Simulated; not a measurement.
Relaxed VN (rock salt):

```
CELL_PARAMETERS angstrom
      0.00000     2.05840     2.05840
      2.05840     0.00000     2.05840
      2.05840     2.05840     0.00000
ATOMIC_POSITIONS crystal
  N  0.00000 0.00000 0.00000
  V  0.50000 0.50000 0.50000
```

Two-dimensional scan of atom 2 (V, nearest neighbour N at 2.058 Å; its periodic images, 2.9 Å or more away, move with it): u runs along (0.707, 0.707, 0.000), v along (0.000, 0.000, 1.000) (Cartesian). Cell and other atoms are fixed.

Computed with PBE (plane waves to 420 eV, PAW, scalar-relativistic). k mesh 16×16×16 (Γ-centred), Fermi-Dirac smearing 0.05 eV. With partly filled bands, energies and forces of such displacements shift with the k mesh and the smearing. Fu and Fv are the components of the force on the atom. VN is run without spin polarisation. VN was relaxed with its symmetry unable to fall.

```
Fu (eV/Å)   u = -0.310  u = -0.155  u = 0.000  u = 0.155  u = 0.310
----------  ----------  ----------  ---------  ---------  ---------
v = -0.310        2.19         [?]       0.00        [?]      -2.19
v = -0.155        2.42        1.10       0.00      -1.10      -2.42
v = 0.000          [?]         [?]       0.00        [?]        [?]
v = 0.155         2.42        1.10       0.00      -1.10      -2.42
v = 0.310         2.19         [?]       0.00        [?]      -2.19
```

Q: Some entries are withheld; supply them.

A: 
- v = -0.310, u = -0.155: 1.05
- v = -0.310, u = 0.155: -1.05
- v = 0.000, u = -0.310: 2.54
- v = 0.000, u = -0.155: 1.02
- v = 0.000, u = 0.155: -1.02
- v = 0.000, u = 0.310: -2.54
- v = 0.310, u = -0.155: 1.05
- v = 0.310, u = 0.155: -1.05

(For displaced atoms, the force is minus the slope of the energy, and its curvature is a force constant, which sets phonon frequencies.)
